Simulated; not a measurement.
Input file for the program:

Input:
```yaml
crystal:
  lattice:
    - [-2.6936950581, 2.6936950581, 2.6936950581]
    - [2.6936950581, -2.6936950581, 2.6936950581]
    - [2.6936950581, 2.6936950581, -2.6936950581]
  atoms:
    - { symbol: Rb, position: [0.0, 0.0, 0.0] }
kpoints:
  mp_grid: { grid: [11, 11, 11] }
basis: { xc_grid: 2 }
hamiltonian:
  xc: lda
  pseudopotentials: { paw: { folder: ./paw }, kind: paw }
scf:
  occupations: { method: gaussian, width: 0.1 }
relax:
  f_tol: 0.01
  max_steps: 60
  cell: { stress_tol: 0.004 }
output: { eigenvalues: true }
```

Output (shortened):

```
Pseudopotential: Rb, paw, valence charge 9
Functional definition: SPW92
Crystal: 1 atoms, lattice volume = 78.182 Å³
Basis set: ecut = 420 eV, 1505 PW (Γ), exchange–correlation on 64×64×64 points (8 copies of the dense FFT grid, shifted against one another)
Bands: 9, of which v1, the nominal top of the filled ones, is band 5 counted from 1 (4 counted from 0)
Symmetry: 48 space group operations
Space group: Im-3m (ITA 229), of the structure as read, at distance tolerance 4.3e-5 Å
k-points: 56 of 1331
SCF iter   1: F=—  HF=-3170.781298 eV  |F-HF|=—  |Δ(HF+E_count)|=         —  Δρ=3.49e-3  dr2=1.98e-2  ethr=3.10e-3  ⟨swp⟩=5.7  Hψ=3773  notcnv=0
preconditioner: auto → Kerker (q_TF=auto, 1.903 Å⁻¹)
SCF iter   2: F=—  HF=-3170.777428 eV  |F-HF|=—  |Δ(HF+E_count)|=   3.87e-3  Δρ=2.24e-3  dr2=9.07e-3  ethr=2.20e-4  ⟨swp⟩=1.4  Hψ=975  notcnv=0
SCF iter   3: F=—  HF=-3170.773841 eV  |F-HF|=—  |Δ(HF+E_count)|=   3.59e-3  Δρ=5.56e-4  dr2=4.29e-4  ethr=1.01e-4  ⟨swp⟩=2.0  Hψ=684  notcnv=0  defer=3
SCF iter   4: F=—  HF=-3170.773915 eV  |F-HF|=—  |Δ(HF+E_count)|=   7.47e-5  Δρ=1.43e-4  dr2=1.59e-5  ethr=4.77e-6  ⟨swp⟩=1.5  Hψ=562  notcnv=0  defer=4
SCF iter   5: F=—  HF=-3170.773926 eV  |F-HF|=—  |Δ(HF+E_count)|=   1.09e-5  Δρ=2.35e-5  dr2=6.51e-7  ethr=1.77e-7  ⟨swp⟩=1.5  Hψ=517  notcnv=0  defer=4
SCF iter   6: F=-3170.773927 eV  HF=-3170.773927 eV  |F-HF|=4.46e-8  |Δ(HF+E_count)|=   9.43e-7  Δρ=5.62e-6  dr2=3.03e-8  ethr=1.11e-9  ⟨swp⟩=8.1  Hψ=3253  notcnv=0
SCF 1 converged in 6 iterations: F = -3170.773927 eV  dr2 = 3.03e-8
relax step   1: F+E_penalty+E_count = -3170.77392730 eV  Δ(F+E_penalty+E_count) = +0.000e0 eV  max|allowed force component| = 0.000e0 eV/Å  Δτ_max = 0.0000 Å  P = -0.032 GPa  Ω = 78.182 Å³  (6 SCF iters, dr2 threshold 1.00e-7 eV, accepted)
Crystal: 1 atoms, lattice volume = 78.105 Å³
iter 1 solved again at ethr=5.34e-10 eV; its pass at ethr=3.10e-3 eV (dr2=4.81e-8 eV) is discarded
SCF iter   1: F=—  HF=-3170.773942 eV  |F-HF|=—  |Δ(HF+E_count)|=         —  Δρ=7.03e-6  dr2=5.52e-8  ethr=5.34e-10  ⟨swp⟩=3.1  Hψ=4794  notcnv=0
preconditioner: auto → Kerker (q_TF=auto, 1.903 Å⁻¹)
SCF iter   2: F=—  HF=-3170.773942 eV  |F-HF|=—  |Δ(HF+E_count)|=   2.02e-8  Δρ=4.61e-6  dr2=2.68e-8  ethr=5.34e-10  ⟨swp⟩=1.0  Hψ=504  notcnv=0
SCF iter   3: F=-3170.773942 eV  HF=-3170.773942 eV  |F-HF|=6.48e-10  |Δ(HF+E_count)|=   1.83e-8  Δρ=9.76e-7  dr2=1.40e-9  ethr=2.83e-11  ⟨swp⟩=4.0  Hψ=2007  notcnv=0
SCF 2 converged in 3 iterations: F = -3170.773942 eV  dr2 = 1.40e-9
relax step   2: F+E_penalty+E_count = -3170.77394215 eV  Δ(F+E_penalty+E_count) = -1.485e-5 eV  max|allowed force component| = 0.000e0 eV/Å  Δτ_max = 0.0000 Å  P = -0.029 GPa  Ω = 78.105 Å³  energy of the carried Pulay correction = +3.909e-7 eV  (3 SCF iters, …
Crystal: 1 atoms, lattice volume = 77.469 Å³
iter 1 solved again at ethr=3.14e-8 eV; its pass at ethr=3.10e-3 eV (dr2=2.83e-6 eV) is discarded
SCF iter   1: F=—  HF=-3170.774002 eV  |F-HF|=—  |Δ(HF+E_count)|=         —  Δρ=3.98e-5  dr2=2.39e-6  ethr=3.14e-8  ⟨swp⟩=3.1  Hψ=4815  notcnv=0
preconditioner: auto → Kerker (q_TF=auto, 1.906 Å⁻¹)
SCF iter   2: F=—  HF=-3170.773999 eV  |F-HF|=—  |Δ(HF+E_count)|=   2.29e-6  Δρ=2.71e-5  dr2=1.22e-6  ethr=2.66e-8  ⟨swp⟩=1.0  Hψ=504  notcnv=0
SCF iter   3: F=—  HF=-3170.774002 eV  |F-HF|=—  |Δ(HF+E_count)|=   2.33e-6  Δρ=5.53e-6  dr2=4.38e-8  ethr=1.35e-8  ⟨swp⟩=2.0  Hψ=692  notcnv=0
SCF iter   4: F=-3170.774002 eV  HF=-3170.774002 eV  |F-HF|=1.55e-9  |Δ(HF+E_count)|=   1.28e-8  Δρ=1.08e-6  dr2=1.15e-9  ethr=2.26e-11  ⟨swp⟩=4.0  Hψ=2141  notcnv=0
SCF 3 converged in 4 iterations: F = -3170.774002 eV  dr2 = 1.15e-9
relax step   3: F+E_penalty+E_count = -3170.77400165 eV  Δ(F+E_penalty+E_count) = -5.950e-5 eV  max|allowed force component| = 0.000e0 eV/Å  Δτ_max = 0.0000 Å  P = +0.000 GPa  Ω = 77.469 Å³  energy of the carried Pulay correction = +3.653e-6 eV  (4 SCF iters, …
Crystal: 1 atoms, lattice volume = 77.469 Å³
iter 1 solved again at ethr=1.93e-7 eV; its pass at ethr=3.10e-3 eV (dr2=1.74e-5 eV) is discarded
SCF iter   1: F=—  HF=-3170.773998 eV  |F-HF|=—  |Δ(HF+E_count)|=         —  Δρ=3.02e-6  dr2=1.96e-9  ethr=1.93e-7  ⟨swp⟩=3.8  Hψ=5581  notcnv=0
preconditioner: auto → Kerker (q_TF=auto, 1.906 Å⁻¹)
SCF iter   2: F=—  HF=-3170.773998 eV  |F-HF|=—  |Δ(HF+E_count)|=   2.29e-8  Δρ=1.55e-6  dr2=7.71e-10  ethr=2.17e-11  ⟨swp⟩=3.1  Hψ=998  notcnv=0
SCF iter   3: F=—  HF=-3170.773998 eV  |F-HF|=—  |Δ(HF+E_count)|=  7.14e-10  Δρ=3.40e-7  dr2=1.13e-10  ethr=8.57e-12  ⟨swp⟩=2.4  Hψ=716  notcnv=0
SCF iter   4: F=—  HF=-3170.773998 eV  |F-HF|=—  |Δ(HF+E_count)|=  7.87e-11  Δρ=1.71e-7  dr2=3.09e-11  ethr=1.26e-12  ⟨swp⟩=1.5  Hψ=533  notcnv=0
SCF iter   5: F=—  HF=-3170.773998 eV  |F-HF|=—  |Δ(HF+E_count)|=  1.23e-11  Δρ=5.32e-8  dr2=1.04e-12  ethr=3.43e-13 (applied; sched 1.00e-12)  ⟨swp⟩=2.5  Hψ=749  notcnv=0
SCF iter   6: F=-3170.773998 eV  HF=-3170.773998 eV  |F-HF|=4.55e-13  |Δ(HF+E_count)|=  4.55e-13  Δρ=1.39e-8  dr2=6.83e-14  ethr=1.00e-12  ⟨swp⟩=3.1  Hψ=1938  notcnv=0
SCF 4 converged in 6 iterations: F = -3170.773998 eV  dr2 = 6.83e-14
relax step   4: F+E_penalty+E_count = -3170.77399807 eV  Δ(F+E_penalty+E_count) = +3.582e-6 eV  max|allowed force component| = 0.000e0 eV/Å  Δτ_max = 0.0000 Å  P = +0.000 GPa  Ω = 77.469 Å³  stress off target by 3.64e-4 GPa  SCF on the basis re-selected at …
basis re-selected at this cell: Δ(F+E_penalty+E_count) = +3.582e-6 eV, ΔP =  0.000 GPa vs the last step
SCF converged after 6 iterations
Free energy (F): -3170.773998 eV
Harris-Foulkes:  -3170.773998 eV  (|F-HF|=4.55e-13)
Internal energy: -3170.770390 eV  (E = F + TS)
E sigma→0 (E₀):  -3170.772194 eV
Entropy (-TS):   -0.003608 eV (-3.608 meV/atom)
Fermi energy:    2.470574 eV
--- Per-component energies (eV) ---
  E_band       = -113.540756
  E_kinetic    = 179.409423
  E_local      = -682.043660  (includes V_loc(G=0)·N_el)
  E_nonlocal   = 192.537422
  E_hartree    = 183.251816
  E_xc         = -121.145665
  E_vxc        = -126.807492  (∫ρ·V_xc dr)
  E_paw        = -2527.898742  (= ΣΔE_a)
  E_vpaw       = -43.140060  (= ΣTr[D̂ρ^β])
  E_aug_tail   = -0.000021  (compensation charges beyond the density's cutoff)
  E_ewald      = -395.152221
  E_core_change = 0.271259  (= ΣΔE_core)
  E_smearing   = -0.003608  (= −TS)
  E_closure    = 0.000000  (closes the sum)
  Σ components = -3170.773998   (vs F -3170.773998, Δ=0.00e0)
  [band-id]    e_kinetic+e_local+e_nonlocal+2·e_hartree+e_vxc+e_vpaw+e_augmentation_tail = -113.540757   (vs E_band -113.540756, Δ=-1.12e-6)
--- Forces (eV/Å), atoms counted from 1 ---
  atom   1  Rb     0.00000000     0.00000000     0.00000000
  max |Σ_I F_I| component: 0.0 eV/Å
--- Stress (GPa, compression-positive) ---
        0.000364       0.000000       0.000000
        0.000000       0.000364       0.000000
        0.000000       0.000000       0.000364
  P = ⅓ Tr σ = 0.0004 GPa (0.004 kbar)
--- Band table (eV; the first three rows and the last of 56) ---
  k-point 0: bands = ["-26.3400", "-10.3503", "-10.3503", "-10.3503", "0.2442", "6.1820", "6.1820", "6.1820", "7.2809"]
  k-point 1: bands = ["-26.3392", "-10.3643", "-10.3547", "-10.3503", "0.3586", "6.0348", "6.0375", "6.2915", "7.0642"]
  k-point 2: bands = ["-26.3373", "-10.4016", "-10.3666", "-10.3504", "0.6906", "5.4969", "5.7198", "6.6157", "6.9887"]
  k-point 55: bands = ["-26.3239", "-10.4698", "-10.4673", "-10.4673", "3.5694", "3.6467", "5.9858", "6.0855", "6.0855"]
--- Relaxed structure (3 steps of the walk, 3 accepted, 1 SCFs on fresh bases) ---
  F+E_penalty+E_count = -3170.77399807 eV   max|allowed force component| = 0.000e0 eV/Å   (the final SCF, on the basis selected at the relaxed cell)
  cell:  # Å, volume = 77.4688 Å³
    - [-2.6854824323100708, 2.6854824323100708, 2.6854824323100708]
    - [2.6854824323100708, -2.6854824323100708, 2.6854824323100708]
    - [2.6854824323100708, 2.6854824323100708, -2.6854824323100708]
  atoms:
    - { symbol: Rb, position: [0.0, 0.0, 0.0] }
```

Cost: very roughly 10 core-seconds on shared cores.

Symmetry was held in the LDA relaxation. Spin–orbit coupling is left out wherever it is not named.

Potentials: the earlier of the program's two PAW sets. The files were generated under PBE; for other functionals the program regenerates the frozen cores, and for LDA and PBEsol the local potential too.

The program is a plane-wave DFT code.
